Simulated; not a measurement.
ZnO (rock salt, Fm-3m), a = b = c = 4.2648 Å, α = β = γ = 90.00°; the cell used has 2 atoms.

Relaxed with PBEsol. PBEsol in a plane-wave PAW code gives a gap of 0.88 eV.

Question: What gap does HSE06 give on the same cell (PAW)?

Answer: 2.75 eV, 1.87 eV more. The hybrid was solved on a coarser mesh and at special points; its gap is the smallest among all of these.

```
k  v1 PBEsol  c1 PBEsol  v1 HSE06  c1 HSE06
-  ---------  ---------  --------  --------
Γ      -1.43       0.88     -1.23      2.75
X      -2.89       4.19       ___       ___
L       0.00       5.31       ___       ___
W      -2.17       6.87       ___       ___
K      -1.49       6.05       ___       ___
```

Question: Top valence (v1) and lowest conduction level (c1) in eV from each method's valence maximum (which need not be a listed point): supply the withheld HSE06 values.

Answer: 
- K, v1 HSE06: -1.55
- K, c1 HSE06: 8.35
- X, v1 HSE06: -2.80
- X, c1 HSE06: 6.45
- L, v1 HSE06: 0.00
- L, c1 HSE06: 7.30
- W, v1 HSE06: -2.27
- W, c1 HSE06: 9.22

Cost on shared cores: the PBEsol run (SCF on a 11×11×11 mesh, then bands and DOS) around 5 core-seconds (rough), the HSE06 run (SCF on 8×8×8, then a few points) about 80 core-seconds (a rough figure); the tasks are unlike.

This is a known high-pressure phase of the composition, computed here at zero pressure and temperature. Symmetry was held in the PBEsol relaxation; phonons on a q-mesh show no instability. The volume moved by 16 % from the start of the relaxation.

Potentials: the later of the program's two PAW sets.
